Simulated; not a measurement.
Rigid (001) slab of P, space group Cmce (No. 64):

```
CELL_PARAMETERS angstrom
3.31741 0.00000 0.00000
-1.65871 5.14536 0.00000
0.00000 0.00000 24.78262
ATOMIC_POSITIONS crystal
P 0.89472 0.78943 0.34298
P 0.39472 0.78943 0.40298
P 0.60528 0.21057 0.42766
P 0.10528 0.21057 0.48766
P 0.88666 0.77275 0.49545
P 0.35367 0.70662 0.55422
P 0.55897 0.11686 0.58513
P 0.08937 0.17785 0.63920
```

Theory: DFT PBEsol, scalar-relativistic, plane waves, PAW. Plane waves to 420 eV, a k mesh through Γ of 9×6×1 on the computed 9-atom cell and Gaussian smearing (0.10 eV); no spin polarisation. A dipole correction removes the field between periodic images along c.

An adatom of Pt is held over the places (i/4, j/4) of the 1×1 surface cell, counted from the highest atom (P), and only its height relaxes; one adatom per 17.1 Å². 

Heights over the highest slab atom in Å:

```
i j=0   j=1    j=2   j=3
0  2.08  1.57  -0.05  1.62
1  1.92  1.57   0.05  1.11
2  1.52  1.11  -0.05  1.11
3  1.92  1.11  -0.43  1.62
```

Task: Among these places, where is the adatom most and least stable, and how far apart in energy?

Result: Lowest at (i, j) = (1, 2); highest at (0, 0), 1.47 eV above. All energies in eV:

```
i j=0   j=1   j=2   j=3
0  1.47  1.37  0.08  1.18
1  1.45  1.37  0.00  0.99
2  1.00  1.04  0.08  0.99
3  1.45  1.04  0.13  1.18
```

Spin–orbit coupling is left out, which can shift energies with elements as heavy as these.

Wall-clock times, where recorded: PBEsol cell relaxation (4 atoms), 65 s; PBEsol relaxation (12 runs, 8 to 9 atoms), 3.6 to 13 min each. They ran on one thread of various Intel Xeon processors. Launch command: `dft run input.yaml --threads 1 --pin off --max-ram 2560MiB --backend cpu --events-out ev --progress --plain --runs-dir out`. The times give a sense of scale, and aren't a controlled comparison. The hosts were shared, and the program was a development build.
